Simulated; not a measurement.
Input and command of a calculation (plane waves; scalar-relativistic PAW potentials unless the input names others):

```yaml
crystal:
  lattice:
    - [3.5759896955, 0.0, 0.0]
    - [0.0, 3.5759896955, 0.0]
    - [0.0, 0.0, 3.5759896955]
  atoms:
    - { symbol: Fe, position: [0.0, 0.5, 0.5], spin: 0.15 }
    - { symbol: Fe, position: [0.5, 0.0, 0.5], spin: 0.15 }
    - { symbol: Fe, position: [0.5, 0.5, 0.0], spin: 0.15 }
    - { symbol: Re, position: [0.0, 0.0, 0.0] }
basis:
  ecutwfc: 420
kpoints:
  mp_grid: { grid: [14, 14, 14] }
hamiltonian:
  xc: pbe
scf:
  occupations: { method: gaussian, width: 0.1 }
  max_iter: 2
output:
  forces: true
  eigenvalues: true
  stress: true
magnetization:
  spin_polarized: true
```

```bash
dft run input.yaml --threads 1 --pin off --max-ram 2560MiB --backend cpu --events-out ev --progress --plain --runs-dir out
```

Abridged log:
```
Pseudopotentials: kind: paw
Pseudopotential: Fe, paw, valence charge 16, recommended cutoff 420 eV (normal)
Pseudopotential: Re, paw, valence charge 15, recommended cutoff 420 eV (normal)
Functional definition: PBE
Crystal: 4 atoms, lattice volume = 45.729 Å³
Basis set: ecut = 420 eV, 895 PW (Γ), exchange–correlation on 48×48×48 points (8 copies of the dense FFT grid, shifted against one another)
Bands: 39, of which v1, the nominal top of the filled ones, is band 32 counted from 1 (31 counted from 0)
Symmetry: 48 space group operations
Space group: Pm-3m (ITA 221), of the structure as read, at distance tolerance 3.6e-5 Å
Magnetic group: BNS 221.92 (UNI 1594), of the structure as read, at distance tolerance 3.6e-5 Å
k-points: 120 of 2744
Initial density: superposition of atomic densities (chi_scale 0.1, normalization cell)
Starting moments: Σ|m| = 0.45 μB on 3 of 4 sites
Initial wavefunctions: pseudopotential atomic-orbital guess
Functional: x = pbe(κ = 0.804, μ = 0.21951497), c = pbe(β = 0.06672455)
SCF iter   1: F=—  HF=-24309.538939 eV  |F-HF|=—  |Δ(HF+E_count)|=         —  Δρ=7.87e-2 (↑7.87e-2 ↓6.03e-2) dr2=5.63e0  dr2_m=4.69e-2  M=0.081 μB ∫|m|=0.127 μB  β_m=0.30  ethr=3.10e-3  ⟨swp⟩=4.3  Hψ=77504  notcnv=0
Mixer restart at iter 1: flushing history
spin=Collinear: Kerker preconditioning applied to the charge; magnetization (m = ρ↑ − ρ↓) channel mixes plain (no charge-response kernel on spin).
SCF iter   2: F=—  HF=-24307.023711 eV  |F-HF|=—  |Δ(HF+E_count)|=    2.52e0  Δρ=3.11e-2 (↑3.11e-2 ↓2.59e-2) dr2=1.48e0  dr2_m=1.86e-2  M=0.102 μB ∫|m|=0.150 μB  β_m=0.35  ethr=3.10e-3  ⟨swp⟩=4.3  Hψ=63078  notcnv=0
```

Task: What should be changed?

Result: The fault is too few SCF iterations (scf.max_iter: not typed → 2, the first being the value of the sound run). Setting it back cures it. The log, from which this was withheld above, says: «Error: did not converge after 2 iterations: dr2 = 1.48e0 (threshold 1.00e-7), under the density mixer `msr1`, which `scf.mixing.algorithm: auto` chose by the deck's other keys (type `scf.mixing.algorithm: msr1` to keep it); raise `scf.max_iter`, which need not help a stalled SCF, or adjust the mixing (`scf.mixing`) or, under a smearing, its width (`scf.occupations.width` …» The run stopped without converging. A reference run on usual settings, whose relaxation ended at this geometry, converged, and the end of its own relaxation has pressure 0.01 GPa, largest force 0.000 eV/Å, no gap on the mesh.

It took 14 s on 1 thread of Arm Neoverse V2 (shared host), peak memory 0.52 GiB.